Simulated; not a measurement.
Level of theory: DFT PBE, scalar-relativistic, plane waves, PAW. The final run on the 12-atom cell used 420 eV, a Γ-centred 6×6×4 mesh, 0.02 eV smearing and no spin polarisation.

Formation energies are uncorrected and count from the elements' standard states at the same level.

Question: Give a relaxed trial structure of a monoclinic semiconductor that holds Zr and 2 more elements, with a gap near 2.8 eV, a formation energy near −3.31 eV/atom and a density near 4.47 g/cm³, in a cell of 12 atoms.

Answer: Zr3TiO8, space group C2 (No. 5). Zr on a site of symmetry 2 has 6 O at 2.07–2.17 Å; around Zr on a site of symmetry 1 lie 6 O at 2.07–2.18 Å and 2 Ti at 3.12–3.30 Å; Ti has 2 O at 1.86 Å, 2 O at 1.98 Å, 2 O at 2.21 Å and 4 Zr at 3.12–3.30 Å; around O on its first site lie 3 Zr at 2.07–2.17 Å; 3 more sites not described.

```xyz
12
Lattice="2.8241 -2.8299 0.0000 2.8241 2.8299 0.0000 -0.0553 0.0000 10.4565" Properties=species:S:1:pos:R:3 pbc="T T T"
Zr    2.8241   -1.3878    0.0000
Zr    4.2431    0.0269    2.7255
Zr    1.3498    0.0269    7.7311
Ti    2.7965    1.1966    5.2283
O     2.8242   -1.3893    2.1729
O     2.7878    1.4215    7.1965
O     4.1697   -0.0027    4.8820
O     1.3557    0.0255    9.9102
O     2.8051    1.4215    3.2601
O     2.7687   -1.3893    8.2836
O     4.2372    0.0255    0.5463
O     1.4232   -0.0027    5.5746
```

The volume per atom is 13.93 Å³. The density is 4.47 g/cm³ and the energy over the elements is −3.308 eV/atom. The gap on the 6×6×4 mesh of the 12-atom cell is 2.83 eV.

The cell was found from a structure generator's guess, not taken from experiment. The answer needn't be unique; the calculation gave this one.

Kohn–Sham gaps at this level usually fall short of measured ones. A later test with randomly moved atoms came back to the same energy, though modes that don't fit the test's cell weren't probed.

Wall time of the runs with 12 atoms in the input, where recorded: PBE single point, 3.7 s; PBE cell relaxation, 84 s. They ran on 4 threads of Intel Xeon Platinum 8259CL (Skylake/Cascade Lake). Launch command: `dft run input.yaml --threads 4 --pin off --max-ram 8192MiB --backend cpu --events-out ev --progress --plain --runs-dir out`. The times give a sense of scale, and aren't a controlled comparison. The hosts were shared, so the times are rough. The program was a development build.
